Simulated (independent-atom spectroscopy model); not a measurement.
# Angle-resolved photoemission from 5.6 nm SiO₂ on GaN

Calculated: angle-resolved photoelectron peak ratio of a uniform film on a substrate, with effective attenuation lengths from TPP-2M inelastic mean free paths (nominal band gaps) corrected for elastic scattering by the single-scattering albedo, Dirac-Hartree-Slater cross sections, magic-angle geometry in the dipole approximation. Angles are from the surface normal. Film SiO₂ (2.08 g/cm³) on GaN (6.15 g/cm³), photon energy 1486.7 eV, peaks O 1s (film) and Ga 2p3/2 (substrate).

Attenuation lengths: 2.64 nm for the film peak in the film, 1.21 nm for the substrate peak in the film and 0.707 nm in the substrate.

The ratio is R = R∞·[1 − exp(−d/(L_f cos θ))]/exp(−d/(L_s cos θ)), with L_f and L_s the first two lengths and R∞ = 0.4808 the ratio of the bulk signals, which holds the third.

| emission angle (°) | film/substrate ratio |
| --- | --- |
| 0 | 43.4 |
| 10 | 46.9 |
| 20 | 59.5 |
| 30 | 92.3 |
| 40 | 190 |
